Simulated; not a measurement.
ZnS:
Space group P6₃mc (No. 186); a = b = 3.845 Å, c = 6.306 Å, α = β = 90.00°, γ = 120.00°

| atom | site | symmetry | x | y | z |
|---|---|---|---|---|---|
| Zn | 2b | 3m. | 0.3333 | 0.6667 | 0.4999 |
| S | 2b | 3m. | 0.3333 | 0.6667 | 0.1253 |

Relaxed at zero pressure with plane-wave PAW PBE.

Problem. The volume is lowered by 6 % and shape and atoms relax at that volume. What pressure results, and how do the axes share the change?

Solution. 4.9 GPa; a -2.1 %, b -2.1 %, c -1.9 %; the energy rises by 18 meV/atom.

Problem. The gap sampled on the k-mesh is 2.08 eV before. And after?

Solution. 2.35 eV.

Problem. Give the new structure.

Solution. 
Space group P6₃mc (No. 186); a = b = 3.764 Å, c = 6.186 Å, α = β = 90.00°, γ = 120.00°

```json
[
 {"atom": "Zn", "site": "2b", "symmetry": "3m.", "x": "0.3333", "y": "0.6667", "z": "0.4995"},
 {"atom": "S", "site": "2b", "symmetry": "3m.", "x": "0.3333", "y": "0.6667", "z": "0.1257"}
]
```

The phase is kept; no other phase was compared at this pressure.

Space group P6_3mc (wurtzite). Symmetry was held in the PBE relaxation.

Potentials: the later of the program's two PAW sets.
